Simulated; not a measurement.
Given:

GdIn:
```yaml
crystal:
  lattice:
    - [3.79029, 0.00000, 0.00000]
    - [0.00000, 3.79029, 0.00000]
    - [0.00000, 0.00000, 3.78529]
  atoms:
    - { symbol: Gd, position: [0.00000, 0.00000, 0.00000] }
    - { symbol: In, position: [0.50000, 0.50000, 0.50000] }
```
The run is spin-polarised, in the one order tried: ferromagnetic.

This is the r²SCAN-relaxed structure.

Problem. All from r²SCAN (plane waves, PAW), unless another level is named. Predict the Bader charges.

Solution. Gd +1.22, In -1.22 e.

Space group P4/mmm (a CsCl-type arrangement in a very slightly tetragonal cell). The workflow started from an entry of the Crystallography Open Database (COD), which files this formula under 2 space groups. Its standing as an ambient phase is unchecked. The cell was relaxed with r²SCAN under the symmetry of its start; whether a distortion lowers the energy is not shown. The final state is ferromagnetic, the only order run, not a proven ground state. The cell computed holds one magnetic atom, so no antiferromagnetic order was within reach. The 4f shell is in the valence, and the state reached may lie above the lowest one. Other orbital occupations within this spin state were not tried. No Hubbard U is applied. Scalar-relativistic: spin–orbit coupling is off unless named, which matters more the heavier the elements.

Potentials: the later of the program's two PAW sets.
